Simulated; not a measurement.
## Is this ScF5 stable against decomposition?

Level of theory: DFT PBE, scalar-relativistic, plane waves, PAW. All cells share a 420 eV cutoff and Γ-centred k meshes spaced at most about 0.3 Å⁻¹ (about 0.25 or finer for metals, 2π included). Spin is collinear in cells that carry moments; the others ran without spin or lost their moments.

The zero of energy is the elements' standard structures at the same level (F₂ as a molecule); no fitted shifts are applied.

Temperature and zero-point effects are left out. No dispersion correction is applied, so the spacing and binding between layers, chains or molecules are poorly described (ScF5 P4/mmm). Another magnetic order may lie lower.

The competitors are the elements and 1 reference phase of this chemical system (from databases or known types: ScF3), relaxed at the same level; other known phases may be missing.

The candidate was reached from: random cell.

```
Sc F
1.0
     4.11861    0.00000    0.00000
     0.00000    4.11861    0.00000
     0.00000    0.00000    5.06690
Sc F
1 5
Direct
  0.50000 0.50000 0.00000
  0.00000 0.50000 0.00000
  0.50000 0.00000 0.00000
  0.00000 0.50000 0.50000
  0.50000 0.00000 0.50000
  0.00000 0.00000 0.00000
```

Problem. Is it stable, and against what?

Solution. Not stable. Its formation energy is -1.704 eV/atom. The lowest competing mixture at this composition is this:

| phase | space group | source | share of atoms | ΔE_f (eV/atom) |
| --- | --- | --- | --- | --- |
| F₂ gas | - | element | 0.3333 | 0.000 |
| ScF3 | Pm-3m (No. 221) | Materials Project | 0.6667 | -3.968 |

The mixture lies at -2.645 eV/atom, and the candidate lies 0.94 eV/atom above it. The candidate matches no cell in the subsets of the Crystallography Open Database and the Materials Project at hand. Such a cell could exist only far from equilibrium. It carries parallel moments up to 0.4 μB.
